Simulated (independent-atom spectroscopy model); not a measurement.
X-ray fluorescence of DyCo₄B

Material: DyCo₄B, density 9.211 g/cm³ (from a DFT-relaxed cell). Calculated with the Sherman equation for a thick sample under monochromatic light: primary fluorescence only, ideal detector. Only a fixed set of main lines is modelled (Kα, Kβ; from Sc Lℓ, Lη, Lα, Lβ1-4,6,15, Lγ1-3; from Gd Mα and Mβ, which are rough), and Siegbahn partners within 80 eV are merged at their weighted mean. Lines under 1 keV or 0.3 % are left out.

Conditions: 17.479 keV photons, incidence 60°, take-off 40° from the surface.

| energy (keV) | assignment | relative intensity | depth (μm) |
| --- | --- | --- | --- |
| 5.743 | Dy Lℓ | 0.67 | 3.3 |
| 6.491 | Dy Lα1,2 | 20.4 | 4.3 |
| 6.534 | Dy Lη | 0.34 | 4.3 |
| 6.925 | Co Kα1,2 | 100.0 | 4.9 |
| 7.204 | Dy Lβ4 | 3.2 | 5.2 |
| 7.248 | Dy Lβ1 | 15.6 | 5.3 |
| 7.370 | Dy Lβ3 | 4.6 | 5.5 |
| 7.636 | Dy Lβ2,15 | 4.7 | 5.8 |
| 7.649 | Co Kβ1,3 | 16.2 | 5.9 |
| 8.426 | Dy Lγ1 | 1.1 | 2.2 |
| 8.737 | Dy Lγ2,3 | 0.75 | 2.1 |

The depth is the 1/e sampling depth of each line in this geometry.

No peak is listed for B: its lines are not excited, lie outside the range or fall under the cut.
